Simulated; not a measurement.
A starting guess for Bi₂Te₃:

```
CELL_PARAMETERS angstrom
      5.06707     0.00000     0.00000
     -2.53353     4.38821     0.00000
      0.00000     0.00000     7.89526
ATOMIC_POSITIONS crystal
  Bi 0.33333 0.66667 0.24670
  Bi 0.66667 0.33333 0.75330
  Te 0.00000 0.00000 0.00000
  Te 0.33333 0.66667 0.64700
  Te 0.66667 0.33333 0.35300
```

Question: What pressure and largest force component does plane-wave PAW PBEsol find here?

Answer: 0.0 GPa and 0.60 eV/Å.

Question: Cell and atoms are relaxed under the start's symmetry. What changes?

Answer: The volume shrinks by 1.4 % and the energy changes by -226 meV/atom; space group P-3m1. Structure at the end of this first relaxation, on a coarse k-mesh:
```
CELL_PARAMETERS angstrom
      4.34816     0.00000     0.00000
     -2.17408     3.76562     0.00000
      0.00000     0.00000    10.57702
ATOMIC_POSITIONS crystal
  Bi 0.33333 0.66667 0.19154
  Bi 0.66667 0.33333 0.80846
  Te 0.00000 0.00000 0.00000
  Te 0.33333 0.66667 0.64436
  Te 0.66667 0.33333 0.35564
```

A made-up cell: these elements were put on the sites of a structure type; neither database checked (COD, Materials Project) lists it. It is not the phase usual at ambient conditions (space group No. 166). The cell was relaxed with PBEsol under the symmetry of its start; whether a distortion lowers the energy is not shown. Scalar-relativistic: spin–orbit coupling is off unless named, which matters more the heavier the elements.

Potentials: the earlier of the program's two PAW sets. The files were generated under PBE; for other functionals the program regenerates the frozen cores, and for LDA and PBEsol the local potential too.
